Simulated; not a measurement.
TiPbO3:
```xyz
5
Lattice="3.9193 0.0000 0.0000 0.0000 3.9193 0.0000 0.0000 0.0000 3.9193" Properties=species:S:1:pos:R:3 pbc="T T T"
Pb     0.0000     0.0000     0.0000
Ti     1.9596     1.9596     1.9596
O      0.0000     1.9596     1.9596
O      1.9596     1.9596     0.0000
O      1.9596     0.0000     1.9596
```

Plane-wave PAW PBEsol gives a gap of 1.57 eV without spin–orbit coupling, maximum at X, minimum at Γ.

### Question
What happens when spin–orbit coupling is switched on?

### Answer
The gap falls by 0.04 eV, to 1.53 eV; maximum at X, minimum at Γ.

### Question
Give the electron effective mass with spin–orbit coupling, band 1 of 2 at the edge.

### Answer
1.3 along [100], 0.87 along [110], 0.69 along [111] (mₑ).

### Question
Give the electron effective mass with spin–orbit coupling, band 2 of 2 at the edge.

### Answer
0.44 along [100], 0.53 along [110], 0.63 along [111] (mₑ).

### Question
Give the hole effective mass with spin–orbit coupling.

### Answer
0.21, 0.73, 0.73 mₑ (principal values).

Space group Pm-3m (cubic perovskite). This is a known high-temperature phase of the composition, computed here at zero pressure and temperature. The PBEsol relaxation kept the symmetry of its start; whether a distortion lowers the energy is not shown. The run is not spin-polarised.

Potentials: the later of the program's two PAW sets.
